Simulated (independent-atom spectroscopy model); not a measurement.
## Simulated characterisation of EuSbAu

Density 9.763 g/cm³ (from a cell in the Crystallography Open Database); formula mass 471 g/mol; mass fractions Eu 32.3 %, Sb 25.9 %, Au 41.9 %.

**X-ray fluorescence.** Calculated with the Sherman equation for a thick sample under monochromatic light: primary fluorescence only, ideal detector. Only a fixed set of main lines is modelled (Kα, Kβ; from Sc Lℓ, Lη, Lα, Lβ1-4,6,15, Lγ1-3; from Gd Mα and Mβ, which are rough), and Siegbahn partners within 80 eV are merged at their weighted mean. Lines under 1 keV or 0.3 % are left out.

Conditions: 30 keV photons, incidence 60°, take-off 40° from the surface.

| energy (keV) | assignment | relative intensity | depth (μm) |
| --- | --- | --- | --- |
| 2.121 | Au Mα1,2 | 1.8 | 0.38 |
| 2.203 | Au Mβ | 1.2 | 0.41 |
| 3.604 | Sb Lα1,2 | 0.79 | 0.66 |
| 3.844 | Sb Lβ1 | 0.46 | 0.77 |
| 3.915 | Sb Lβ3,4 | 0.51 | 0.81 |
| 5.843 | Eu Lα1,2 | 8.2 | 1.5 |
| 6.438 | Eu Lβ4 | 1.7 | 1.9 |
| 6.457 | Eu Lβ1 | 6.6 | 1.9 |
| 6.571 | Eu Lβ3 | 2.5 | 2.0 |
| 6.844 | Eu Lβ2,15 | 2.0 | 2.2 |
| 7.484 | Eu Lγ1 | 1.3 | 2.1 |
| 7.784 | Eu Lγ2,3 | 1.1 | 2.1 |
| 8.494 | Au Lℓ | 4.1 | 2.4 |
| 9.628 | Au Lα2 | 11.1 | 3.2 |
| 9.713 | Au Lα1 | 100.0 | 3.3 |
| 10.309 | Au Lη | 1.9 | 3.8 |
| 11.160 | Au Lβ6 | 1.9 | 4.6 |
| 11.205 | Au Lβ4 | 12.0 | 4.7 |
| 11.443 | Au Lβ1 | 91.9 | 4.9 |
| 11.583 | Au Lβ2,15 | 31.5 | 5.0 |
| 11.610 | Au Lβ3 | 15.0 | 5.1 |
| 13.382 | Au Lγ1 | 19.1 | 5.2 |
| 13.709 | Au Lγ2 | 3.5 | 5.5 |
| 13.807 | Au Lγ3 | 3.8 | 4.7 |

The depth is the 1/e sampling depth of each line in this geometry.

**Photoelectron survey.** Simulated survey. Each area is atoms × Dirac-Hartree-Slater cross section × dipole angular factor (unpolarised light) × TPP-2M mean free path, with flat transmission and tabulated elemental binding energies, so there are no chemical shifts. The TPP-2M gap parameter is set to 0, which shortens the paths if the solid is an insulator. At this photon energy non-dipole terms are ignored and TPP-2M is extrapolated. Listed are full shells bound by more than 14 eV, with kinetic energy above 150 eV and area above 1 % of the strongest (a doublet is listed only if both partners pass the cuts on binding and kinetic energy, and then whole if its stronger partner passes 1 %); Auger lines and the 2s levels of N, O and F are left out, and shallow levels are bands in real solids.

Conditions: photon energy 5414.7 eV, 54.7° between source and analyser.

| binding energy (eV) | assignment | relative intensity |
| --- | --- | --- |
| 22.0 | Eu 5p | 2.8 |
| 32.0 | Eu 5s | 1.2 |
| 32.1 | Sb 4d5/2 | 1.7 |
| 33.3 | Sb 4d3/2 | 1.2 |
| 57.2 | Au 5p3/2 | 4.8 |
| 74.2 | Au 5p1/2 | 2.7 |
| 83.9 | Au 4f7/2 | 4.6 |
| 87.6 | Au 4f5/2 | 3.7 |
| 95.6 | Sb 4p | 8.3 |
| 107.2 | Au 5s | 2.5 |
| 127.7 | Eu 4d5/2 | 7.8 |
| 133.0 | Eu 4d3/2 | 5.7 |
| 153.2 | Sb 4s | 3.6 |
| 257.0 | Eu 4p3/2 | 12.8 |
| 284.0 | Eu 4p1/2 | 7.2 |
| 335.1 | Au 4d5/2 | 26.1 |
| 353.2 | Au 4d3/2 | 19.4 |
| 360.0 | Eu 4s | 6.7 |
| 528.2 | Sb 3d5/2 | 11.2 |
| 537.5 | Sb 3d3/2 | 8.0 |
| 546.3 | Au 4p3/2 | 26.2 |
| 642.7 | Au 4p1/2 | 13.7 |
| 762.1 | Au 4s | 10.9 |
| 766.4 | Sb 3p3/2 | 26.2 |
| 812.7 | Sb 3p1/2 | 14.4 |
| 940.0 | Sb 3s | 14.6 |
| 1127.5 | Eu 3d5/2 | 37.1 |
| 1158.6 | Eu 3d3/2 | 26.9 |
| 1481.0 | Eu 3p3/2 | 48.5 |
| 1614.0 | Eu 3p1/2 | 25.8 |
| 1800.0 | Eu 3s | 20.3 |
| 2206.0 | Au 3d5/2 | 100.0 |
| 2291.0 | Au 3d3/2 | 72.4 |
| 2743.0 | Au 3p3/2 | 68.0 |
| 3148.0 | Au 3p1/2 | 29.5 |
| 3425.0 | Au 3s | 18.4 |
| 4132.0 | Sb 2p3/2 | 67.1 |
| 4380.0 | Sb 2p1/2 | 31.9 |
| 4698.0 | Sb 2s | 15.7 |

**Electron mean free paths.** Calculated: TPP-2M for λ, Dirac partial waves of free atoms for elastic scattering, and the effective attenuation length L = λ(1 − 0.738 ω), ω being the single-scattering albedo. The TPP-2M gap parameter is set to 0, which shortens the paths if the solid is an insulator. Both formulas are extrapolated above 2 keV.

TPP-2M valence count per formula unit: 24; free-electron plasmon energy 20.3 eV.

```csv
energy (eV),inelastic λ (nm),elastic (nm),transport (nm),albedo,attenuation length (nm)
164,0.578,0.385,1.69,0.255,0.470
200,0.634,0.414,1.85,0.255,0.515
300,0.792,0.506,1.98,0.286,0.625
700,1.39,0.781,3.04,0.313,1.07
1150,2.00,0.995,4.78,0.294,1.56
2000,3.06,1.31,8.75,0.259,2.47
5000,6.40,2.14,28.5,0.183,5.54
8000,9.46,2.81,55.7,0.145,8.45
```

**Photon attenuation.** Calculated by the mixture rule from the Elam, Ravel and Sieber tables (narrow beam).

```csv
hν (keV),μ/ρ (cm²/g),half-value layer (mm),photo (%),coherent (%),incoherent (%)
5,621.9,0.00114,98.9,1.1,0.0
12.1,149.3,0.00476,97.8,2.1,0.0
59.54,7.552,0.0940,93.7,4.9,1.4
80,3.497,0.203,90.4,6.5,3.0
100,3.595,0.197,92.7,4.4,2.9
114,2.571,0.276,91.1,4.8,4.1
150,1.290,0.550,86.3,5.9,7.8
436,0.1502,4.73,43.7,7.1,49.2
661.7,0.09166,7.75,26.6,5.2,68.2
```
